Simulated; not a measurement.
Relaxed hypothetical Ag (diamond):

```xyz
2
Lattice="0.0000 3.0191 3.0191 3.0191 0.0000 3.0191 3.0191 3.0191 0.0000" Properties=species:S:1:pos:R:3 pbc="T T T"
Ag     4.5287     4.5287     4.5287
Ag     3.0191     3.0191     3.0191
```

The atoms are displaced by Q × the pattern below (from a DFPT mode at Γ, largest move 1; Q in Å), at fixed cell. It is one choice among 3 degenerate patterns.

| atom | x | y | z |
|---|---|---|---|
| Ag1 | 0.000 | 0.000 | -1.000 |
| Ag2 | 0.000 | 0.000 | 1.000 |

Level of theory: PBEsol (plane waves to 420 eV, PAW, scalar-relativistic). k mesh 13×13×13 (Γ-centred), Fermi-Dirac smearing 0.05 eV. With partly filled bands, energies and forces of such displacements shift with the k mesh and the smearing. Ag was placed on the diamond prototype; in this space group it isn't among the measured cells at hand, so it is a hypothetical phase, unless it forms under other conditions; the measured ambient cells at hand have space group No. 225. Ag was relaxed with its symmetry unable to fall.

At one point of the scan the forces (eV/Å) are:

| atom | Fx | Fy | Fz |
|---|---|---|---|
| Ag1 | 0.000 | 0.000 | -0.368 |
| Ag2 | 0.000 | 0.000 | 0.368 |

Task: Which point is it?
A) Q = -0.033 Å
B) Q = -0.050 Å
C) Q = -0.017 Å
D) Q = -0.100 Å

Result: A, Q = -0.033 Å

(For displaced atoms, the force is minus the slope of the energy, and its curvature is a force constant, which sets phonon frequencies.)
